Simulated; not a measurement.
A comparison from first-principles data. A wave plate or polarising prism needs a large difference between the ordinary and extraordinary index, and a gap wide enough to pass the light.

The reference row is AlN. Wavelength 1064 nm, with the indices taken from ε∞; only gaps 0.6 eV or more above the photon energy were drawn.

Methods, by column: ε∞ across c, ε∞ along c: LDA, linear response; gap: HSE06, on its own or a semilocal cell. Cells of the HSE06 gaps: the LDA cell for GaS, SnS2 (P6₃mc, hP6); its own cell for AlN; the r²SCAN cell for β-Si3N4.

Runs started from generated or typed cells of the structure named: GaS; AlN; β-Si3N4 (for some of its values). No claim is made that these are known or stable phases: SnS2 (P6₃mc, hP6). Spin–orbit coupling is left out unless named; no shift is given for GaS, SnS2 (P6₃mc, hP6). LDA has no dispersion term, so the spacing of layers, chains or molecules in GaS, SnS2 (P6₃mc, hP6) can be off by several percent.

The figures follow from the printed values by these rules: n_o = √(ε∞ across c); n_e = √(ε∞ along c); Δn = n_e − n_o; zero-order plate = λ/(4|Δn|).

| crystal | ε∞ across c | ε∞ along c | E_g (eV) | n_o | n_e | Δn | quarter-wave plate (μm) |
|---|---|---|---|---|---|---|---|
| GaS (P6₃/mmc) | 7.268 | 5.809 | 2.21 | 2.6959 | 2.4102 | −0.2857 | 0.93 |
| AlN (wurtzite), reference | 4.397 | 4.620 | 5.62 | 2.0969 | 2.1494 | 0.0525 | 5.1 |
| β-Si3N4 | 4.236 | 4.312 | 5.77 | 2.0582 | 2.0765 | 0.0183 | 15 |
| SnS2 (P6₃mc, hP6) | 9.260 | 7.723 | 1.88 | 3.0430 | 2.7790 | −0.2640 | 1.4 |

Question: Check the column «quarter-wave plate (μm)» against the rules: one row is wrong. Find and correct it.

Answer: The row of SnS2 (P6₃mc, hP6) shows 1.4. From its own inputs, plate thickness: 1064 nm/(4 × |−0.2640|) = 1.0 μm. The other rows agree with the rules.

With the correction: In order of plate thickness, thinnest first: GaS (0.93 ± 0.080) ≈ SnS2 (P6₃mc, hP6) (1.0 ± 0.089), AlN (5.1 ± 0.83), β-Si3N4 (15 ± 5.9). The ± follows from allowances picked for this note (ε∞ across c 0.5 %, ε∞ along c 0.5 %, 8 % for the model), carried to first order and added in quadrature; ≈ joins neighbours closer than their two ± added in quadrature. On this figure 2 of 3 candidates do clearly better than the reference.

ε∞ is the long-wavelength electronic value; dispersion raises indices towards the gap. A plate needs the c axis in its plane, while layered crystals cleave across c. Where several phases of a formula are at hand, those over 0.1 eV/atom above the lowest were not drawn (by r²SCAN where it compared them, else by the largest value; a layered or molecular lowest phase counts only with a dispersion term); other phases could lie lower still. Crystals of Pb, Bi, Tl or Hg, those whose gap spin–orbit coupling moves by over 0.3 eV, and those of Te, I or Sb with no such test at hand were not drawn. Values belong to the structures named, which need not be the stable ones; other polymorphs differ. Rows were sampled with a lean to familiar crystals, related or not, whatever their agreement with measurement; tables with many equal figures were not kept. Limits of the draw: |Δn| over 0.006; no unfamiliar magnets, and cubic perovskites only if shown or known to be stable. As a rule kept out of such tables: 4f compounds, open-shell compounds run without a Hubbard term, cells found unstable in the tests at hand, cells close to a higher symmetry, and runs set to a pressure or over 12 % in volume from the crystal's fullest run.
